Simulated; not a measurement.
GeSe:
Space group Pnma (No. 62); a = 11.0163 Å, b = 3.7919 Å, c = 4.5880 Å, α = β = γ = 90.00°

```csv
atom,site,symmetry,x,y,z
Ge,4c,.m.,0.1254,0.2500,0.1177
Se,4c,.m.,0.1488,0.7500,0.4876
```

Relaxed with r²SCAN+D4. DFT-r²SCAN+D4 with PAW potentials gives a gap of 1.07 eV.

**Question.** What gap does HSE06 give on the same cell (PAW)?

**Answer.** 1.38 eV, 0.31 eV more. The hybrid was solved on a coarser mesh and at special points; its gap is the smallest among all of these.

```
k  v1 r²SCAN+D4  c1 r²SCAN+D4  v1 HSE06  c1 HSE06
-  ------------  ------------  --------  --------
Γ          0.00          1.07      0.00      1.38
X         -0.45          2.38         …         …
Z         -0.39          1.64         …         …
U         -0.45          1.68         …         …
Y         -1.34          1.35     -1.41      1.62
S         -1.72          1.75     -1.82      2.02
T         -1.50          3.14         …         …
R         -1.49          2.87     -1.60      3.20
```

**Question.** Top valence (v1) and lowest conduction level (c1) in eV from each method's valence maximum (which need not be a listed point): supply the withheld HSE06 values.

**Answer.** 
- Z, v1 HSE06: -0.38
- Z, c1 HSE06: 1.93
- U, v1 HSE06: -0.44
- U, c1 HSE06: 1.97
- X, v1 HSE06: -0.49
- X, c1 HSE06: 2.76
- T, v1 HSE06: -1.63
- T, c1 HSE06: 3.54

Cost on shared cores: the r²SCAN+D4 run (SCF on a 3×7×6 mesh, then bands and DOS) very roughly 7 core-minutes, the HSE06 run (SCF on 2×4×4, then a few points) around 9 core-minutes (rough); the tasks are unlike.

The r²SCAN+D4 relaxation kept the symmetry of its start; of distortions, only those at the zone centre were tested. Spin–orbit coupling is left out wherever it is not named.

Potentials: the later of the program's two PAW sets.
